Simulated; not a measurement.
This Mo4Ru structure is the end of a relaxation. The cell was found from a structure generator's guess, not taken from experiment.

Theory: DFT PBE, scalar-relativistic, plane waves, PAW. Cutoff 420 eV, Γ-centred mesh, Gaussian smearing, no spin polarisation.

```
Mo Ru
1.0
     1.38349    0.79876   11.76611
    -1.38349    0.79876   11.76611
     0.00000   -1.59752   11.76611
Mo Ru
4 1
Cartesian
  0.0000 0.0000 10.5457
  0.0000 0.0000 31.6386
  0.0000 0.0000 3.6597
  0.0000 0.0000 24.7526
  0.0000 0.0000 17.6492
```

Energies over the elements count from the elements' standard structures at the same level, with no fitted energy shifts.

Question: Find its symmetry and describe it.

Answer: R-3m (No. 166), with Mo and Ru ordered on fcc sites. Conventional cell: a = 2.767 Å, c = 35.298 Å. Around Mo on its first site lie 12 Mo at 2.77–2.92 Å; Mo on its second site is surrounded by 3 Ru at 2.74 Å and 9 Mo at 2.77–2.92 Å; Ru has 6 Mo at 2.74 Å and 6 Ru at 2.77 Å.

Question: What is its formation energy per atom?

Answer: +0.30 eV/atom. A positive value: parting into the elements would lower its energy.

Question: Is it a metal?

Answer: Yes, bands cross the Fermi level on the 18×18×18 mesh.

The last run used an 18×18×18 mesh for its 5-atom cell and Gaussian smearing of 0.10 eV. Symmetry constrained the relaxation, so the result can be a saddle point.

Wall time of the runs with 5 atoms in the input, where recorded: PBE single point (2 runs), 6.7 to 29 s each; PBE cell relaxation (2 runs), 50 s to 11 min each. They ran on one thread of Arm Neoverse V1. Launch command: `dft run input.yaml --threads 1 --pin off --max-ram 2560MiB --backend cpu --events-out ev --progress --plain --runs-dir out`. This isn't a like-for-like benchmark. The hosts were shared, and the program was a development build.
